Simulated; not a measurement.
TiPbO3 (tetragonal-perovskite type, space group P4mm)

```yaml
crystal:
  lattice:
    - [3.84192, 0.00000, 0.00000]
    - [0.00000, 3.84192, 0.00000]
    - [0.00000, 0.00000, 4.48707]
  atoms:
    - { symbol: Ti, position: [0.50000, 0.50000, 0.47506] }
    - { symbol: Pb, position: [0.00000, 0.00000, 0.02361] }
    - { symbol: O, position: [0.50000, 0.50000, 0.86311] }
    - { symbol: O, position: [0.50000, 0.00000, 0.37211] }
    - { symbol: O, position: [0.00000, 0.50000, 0.37211] }
```

Equation-of-state scan: isotropic scaling of the cell above, V₀ being its volume. The atoms relax within the cell's symmetry.

Computed with r2SCAN (plane waves to 500 eV, PAW, scalar-relativistic). k mesh 9×9×8 (Γ-centred), Fermi-Dirac smearing 0.05 eV. E stands for the smeared free energy. Some relaxations began with atoms very close together and may have settled on another branch. Spin-orbit coupling is left out, though Pb is heavy. TiPbO3 is run without spin polarisation. TiPbO3 was relaxed with its symmetry unable to fall. The zero of ΔE is the relaxed starting cell.

```csv
V/V₀,ΔE (meV/atom)
0.900,55.2
0.920,[?]
0.940,18.0
0.960,[?]
0.980,1.8
1.000,0.0
1.020,1.7
1.040,6.4
1.060,13.7
1.080,23.3
1.100,34.8
```

Q: Complete the blanks.

A: 
- 0.920, ΔE (meV/atom): 33.6
- 0.960, ΔE (meV/atom): 7.6

(A scan under strain: stresses follow from slopes of the energy per volume, elastic moduli from its curvatures.)
